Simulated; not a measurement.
**Data sheet: Al$_{5}$C$_{3}$N (DFT)**

Al5C3N:
```yaml
crystal:
  lattice:
    - [3.29202, 0.00000, 0.00000]
    - [-1.64601, 2.85098, 0.00000]
    - [0.00000, 0.00000, 21.70737]
  atoms:
    - { symbol: Al, position: [0.00000, 0.00000, 0.65909] }
    - { symbol: Al, position: [0.00000, 0.00000, 0.15909] }
    - { symbol: Al, position: [0.33333, 0.66667, 0.04470] }
    - { symbol: Al, position: [0.66667, 0.33333, 0.54470] }
    - { symbol: Al, position: [0.33333, 0.66667, 0.26258] }
    - { symbol: Al, position: [0.66667, 0.33333, 0.76258] }
    - { symbol: Al, position: [0.66667, 0.33333, 0.95282] }
    - { symbol: Al, position: [0.33333, 0.66667, 0.45282] }
    - { symbol: Al, position: [0.00000, 0.00000, 0.84752] }
    - { symbol: Al, position: [0.00000, 0.00000, 0.34752] }
    - { symbol: C, position: [0.00000, 0.00000, 0.24897] }
    - { symbol: C, position: [0.00000, 0.00000, 0.74897] }
    - { symbol: C, position: [0.33333, 0.66667, 0.36561] }
    - { symbol: C, position: [0.66667, 0.33333, 0.86561] }
    - { symbol: C, position: [0.00000, 0.00000, 0.50201] }
    - { symbol: C, position: [0.00000, 0.00000, 0.00201] }
    - { symbol: N, position: [0.33333, 0.66667, 0.12981] }
    - { symbol: N, position: [0.66667, 0.33333, 0.62981] }
```

Space group P6_3mc (No. 186); conventional cell a = b = 3.292 Å, c = 21.707 Å, α = β = 90.00°, γ = 120.00°.

Method: plane-wave PAW PBEsol. The cell and atoms are relaxed at this level. Other levels are named where they apply.

Cell and energy:

```json
{
  "volume_per_atom": "11.32 Å³",
  "density": "3.01 g/cm³",
  "Formation energy from the elements (no fitted shifts)": "-0.35 eV/atom"
}
```

Electronic structure:

```json
{
 "band_gap": "0.74 eV (indirect)",
 "valence_band_maximum": "at Γ",
 "conduction_band_minimum": "at M (3 equivalent valleys)",
 "smallest_direct_gap_on_the_standard_path": "1.50 eV",
 "electron_effective_mass": "0.19, 0.57, 0.57 mₑ (principal values)",
 "Hole effective mass, band 2 of 4 at the edge": "0.29 along x (mₑ)",
 "Hole effective mass, band 3 of 4 at the edge": "3.5 along x (mₑ)",
 "HSE06 gap on the PBEsol cell": "1.60 eV"
}
```

Mechanics:

```json
{
  "Bulk modulus (Birch–Murnaghan fit)": "169 GPa",
  "Pressure derivative B′": "3.9",
  "Elastic constants (relaxed ions, GPa)": "C11 = 333, C12 = 120, C13 = 61.7, C33 = 371, C44 = 99.9",
  "mechanical_stability": "stable (all eigenvalues of C positive)",
  "hill_bulk_and_shear_moduli": "169 and 113 GPa",
  "Young's modulus": "276 GPa",
  "Poisson's ratio": "0.23",
  "debye_temperature_from_the_elastic_constants": "897 K",
  "Piezoelectric stress constants (proper, relaxed ions, C/m²)": "e31 = e32 = -0.10, e33 = 0.53"
}
```

Dielectric response:

```json
{
 "Electronic dielectric constant ε∞ (DFPT)": "6.96 (xx = yy), 7.88 (zz)",
 "Static dielectric constant ε0 (ions relaxed, cell fixed)": "14.9 (xx = yy), 16.1 (zz)",
 "Born charges (a third of the trace)": "Al +2.17 to +2.87, C -3.54 to -2.89, N -3.06 e"
}
```

Phonons:

```json
{
  "Highest zone-centre frequency (without LO–TO term)": "863 cm^-1",
  "zone_centre_stability": "no imaginary mode at Γ",
  "dynamical_stability_on_the_path": "stable (no imaginary branch)",
  "zero_point_energy": "87.4 meV/atom",
  "Vibrational entropy at 300 K": "12.7 J/(K·mol of atoms)"
}
```

The first step of the workflow began from a Materials Project structure, measured or hypothetical; the Crystallography Open Database files this formula in space group No. 186, but the cells were not matched. Its standing as an ambient phase is unchecked. The cell was relaxed with PBEsol under the symmetry of its start. Signs of piezoelectric constants follow the polarity of the cell as given. The references are the lowest solids computed at this level, not always the standard phases (solids in place of the gases).

Potentials: the later of the program's two PAW sets.
